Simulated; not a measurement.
Ti$_{2}$O$_{3}$:
```xyz
10
Lattice="2.5480 1.4711 4.5858 -2.5480 1.4711 4.5858 0.0000 -2.9422 4.5858" Properties=species:S:1:pos:R:3 pbc="T T T"
Ti     0.0000     0.0000    11.6122
Ti     0.0000     0.0000     2.1453
Ti     0.0000     0.0000     9.0240
Ti     0.0000     0.0000     4.7334
O     -0.9450    -1.4711     5.7323
O      0.9450     1.4711     8.0252
O      1.7465    -0.0828     5.7323
O     -1.7465     0.0828     8.0252
O     -0.8015     1.5539     5.7323
O      0.8015    -1.5539     8.0252
```

Relaxed with DFT-r²SCAN with PAW potentials. Indices refer to the conventional cell of R-3c, a = 5.096 Å, b = 5.096 Å, c = 13.757 Å, α = 90.00°, β = 90.00°, γ = 120.00°.

### Question
Simulate the powder diffraction pattern (Cu Kα, λ = 1.54184 Å; lines above 1 %) up to 2θ = 90°.

### Answer
Simulated powder pattern, Cu Kα, λ = 1.54184 Å (kinematic, ideal powder, no thermal factors, no anomalous dispersion; the 30 strongest lines at most, above 1 %, up to 2θ = 90°):

```csv
2θ (°),d (Å),I/Imax (%),hkl
23.96,3.715,72,(0 1 -1 2)
33.02,2.713,78,(1 0 -1 4)
35.22,2.548,78,(1 1 -2 0)
39.29,2.293,5.6,(0006)
40.50,2.227,36,(1 1 -2 3)
43.05,2.101,7.8,(2 0 -2 2)
49.05,1.857,31,(0 2 -2 4)
53.78,1.704,100,(1 1 -2 6)
56.79,1.621,8.0,(1 2 -3 2)
61.81,1.501,25,(2 1 -3 4)
63.21,1.471,44,(3 0 -3 0)
71.88,1.313,13,(1 0 -1 10)
72.05,1.311,3.7,(1 1 -2 9)
74.47,1.274,8.2,(2 2 -4 0)
77.02,1.238,6.3,(3 0 -3 6)+(0 3 -3 6)
77.81,1.228,2.5,(2 2 -4 3)
79.54,1.205,4.2,(3 1 -4 2)
82.65,1.167,7.3,(0 2 -2 10)
83.91,1.153,7.6,(1 3 -4 4)
84.51,1.146,3.5,(0 0 0 12)
87.62,1.114,20,(2 2 -4 6)
```

The workflow started from a Materials Project entry (that database holds measured and hypothetical structures alike); the Crystallography Open Database files this formula in space group No. 167, but the cells were not matched. Its standing as an ambient phase is unchecked. Symmetry was held in the r²SCAN relaxation; its stability against distortions is not shown here. No spin polarisation was allowed.

Potentials: the later of the program's two PAW sets.
